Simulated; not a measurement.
Mg$_{2}$Ge (anti-fluorite)

```
Mg2Ge
1.0
    0.00000     3.21058     3.21058
    3.21058     0.00000     3.21058
    3.21058     3.21058     0.00000
Ge Mg
1 2
Cartesian
  0.00000   0.00000   0.00000
  1.60529   1.60529   1.60529
  4.81588   4.81588   4.81588
```

Scan: atom 2 (Mg, nearest neighbour Ge at 2.780 Å; its periodic images, 4.5 Å or more away, move with it) is displaced along Cartesian [111], direction (0.577, 0.577, 0.577) in Cartesian axes, by s. The other atoms stay.

Level of theory: PBE (plane waves to 420 eV, PAW, scalar-relativistic). k mesh 7×7×7 (Γ-centred), Fermi-Dirac smearing 0.05 eV. E stands for the smeared free energy. As the smearing reaches across the gap at some points, energies and forces of such displacements shift with the k mesh and the smearing. Mg2Ge was relaxed with its symmetry unable to fall. The PAW data are the program's earlier set. The zero of ΔE is the undisplaced structure.

Q: Estimate the ΔE (meV/cell) for s (Å) = -0.448, -0.336, -0.224, 0.224, 0.336.

A: 
```csv
s (Å),ΔE (meV/cell)
-0.448,558
-0.336,284
-0.224,116
0.224,83
0.336,173
```

(A displaced cell: forces are minus the slopes of the energy, force constants its curvatures, and phonons follow from these.)
